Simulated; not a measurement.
Mg (bcc (W type), Im-3m) at seven volumes, PBEsol in a plane-wave PAW code, scaled uniformly. One row is withheld.

```
V (Å³/atom)  P (GPa)
-----------  -------
20.463          4.13
21.137          2.54
21.812          1.17
22.487          0.00
23.161             ?
23.836         -1.87
24.510         -2.61
```

### Question
Fit the shown pressures and predict the withheld one.

### Answer
P = (3/2)B₀(x^(7/2) − x^(5/2))[1 + (3/4)(B′ − 4)(x − 1)] with x = (V₀/V)^(2/3). Least squares on the six rows gives V₀ = 22.487 Å³/atom, B₀ = 36.1 GPa, B′ = 4.08. At V = 23.161, x = 0.9805 and P = -1.00 GPa. The run itself gave -1.01 GPa.

The first step of the workflow began from a Materials Project structure, measured or hypothetical; the Crystallography Open Database copy checked does not list it. It is not the phase usual at ambient conditions (space group No. 194). The PBEsol relaxation kept the symmetry of its start. At this level the phase is mechanically unstable.

Potentials: the earlier of the program's two PAW sets. The files were generated under PBE; for other functionals the program regenerates the frozen cores, and for LDA and PBEsol the local potential too.
